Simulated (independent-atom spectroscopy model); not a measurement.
X-ray fluorescence of SrBi₂Pd₂

Material: SrBi₂Pd₂, density 9.309 g/cm³ (from a DFT-relaxed cell). Calculated with the Sherman equation for a thick sample under monochromatic light: primary fluorescence only, ideal detector. Only a fixed set of main lines is modelled (Kα, Kβ; from Sc Lℓ, Lη, Lα, Lβ1-4,6,15, Lγ1-3; from Gd Mα and Mβ, which are rough), and Siegbahn partners within 80 eV are merged at their weighted mean. Lines under 1 keV or 0.3 % are left out.

Conditions: 17.479 keV photons, incidence 30°, take-off 60° from the surface.

| energy (keV) | assignment | relative intensity | depth (μm) |
| --- | --- | --- | --- |
| 1.806 | Sr Lα1,2 | 0.32 | 0.54 |
| 2.422 | Bi Mα1,2 | 3.5 | 0.76 |
| 2.525 | Bi Mβ | 2.2 | 0.82 |
| 9.419 | Bi Lℓ | 5.1 | 3.1 |
| 10.731 | Bi Lα2 | 11.3 | 3.6 |
| 10.839 | Bi Lα1 | 100.0 | 3.6 |
| 11.712 | Bi Lη | 1.9 | 3.9 |
| 12.480 | Bi Lβ6 | 1.7 | 4.1 |
| 12.691 | Bi Lβ4 | 5.9 | 4.2 |
| 12.976 | Bi Lβ2,15 | 25.1 | 4.2 |
| 13.024 | Bi Lβ1 | 73.8 | 4.3 |
| 13.211 | Bi Lβ3 | 6.4 | 4.3 |
| 14.142 | Sr Kα1,2 | 62.9 | 3.7 |
| 15.248 | Bi Lγ1 | 14.1 | 3.9 |
| 15.582 | Bi Lγ2 | 1.5 | 4.0 |
| 15.709 | Bi Lγ3 | 1.7 | 4.0 |
| 15.832 | Sr Kβ1,3 | 10.0 | 3.7 |
| 16.085 | Sr Kβ2 | 1.3 | 3.8 |

The depth is the 1/e sampling depth of each line in this geometry.

No peak is listed for Pd: its lines are not excited, lie outside the range or fall under the cut.
